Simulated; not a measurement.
Question: Ag$_{2}$S (anti-fluorite, Fm-3m) is relaxed with DFT-PBE with PAW potentials. What lattice parameters of the conventional cell result?

Answer: a = 6.236 Å.

Question: Is it a metal or does it have a gap at this level?

Answer: No gap at this level.

A made-up cell: these elements were put on the sites of a structure type; the Crystallography Open Database copy checked does not list it. COD files the formula under space group No. 4, 14, so this cell is another polymorph or a model. Its standing as an ambient phase is unchecked. Symmetry was held in the PBE relaxation; whether a distortion lowers the energy is not shown. No spin polarisation was allowed. A small band overlap can be real or an error of a semilocal functional. Scalar-relativistic: spin–orbit coupling is off unless named, which matters more the heavier the elements.

Potentials: the later of the program's two PAW sets.
